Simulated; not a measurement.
A starting guess for Mg2Ge:

```
CELL_PARAMETERS angstrom
      6.52306     0.00000     0.00000
      0.00000     6.52306     0.00000
      0.00000     0.00000     6.52306
ATOMIC_POSITIONS crystal
  Mg 0.75000 0.75000 0.75000
  Mg 0.75000 0.25000 0.25000
  Mg 0.25000 0.75000 0.25000
  Mg 0.25000 0.25000 0.75000
  Ge 0.00000 0.00000 0.00000
  Ge 0.50000 0.50000 0.50000
```

Problem. What pressure does the unnamed program at the PBEsol level (PAW) find here?

Solution. -4.5 GPa.

Problem. Cell and atoms are relaxed under the start's symmetry. What changes?

Solution. The volume shrinks by 29.5 % and the energy changes by -263 meV/atom; space group Pn-3m. Structure at the end of this first relaxation, on a coarse k-mesh:
```
CELL_PARAMETERS angstrom
      5.80603     0.00000     0.00000
      0.00000     5.80603     0.00000
      0.00000     0.00000     5.80603
ATOMIC_POSITIONS crystal
  Mg 0.75000 0.75000 0.75000
  Mg 0.75000 0.25000 0.25000
  Mg 0.25000 0.75000 0.25000
  Mg 0.25000 0.25000 0.75000
  Ge 0.00000 0.00000 0.00000
  Ge 0.50000 0.50000 0.50000
```

A made-up cell: these elements were put on the sites of a structure type; neither database checked (COD, Materials Project) lists it. COD files the formula under space group No. 225, so this cell is another polymorph or a model. Whether it is the stable phase at ambient conditions was not checked. The PBEsol relaxation kept the symmetry of its start; whether a distortion lowers the energy is not shown.

Potentials: the later of the program's two PAW sets.
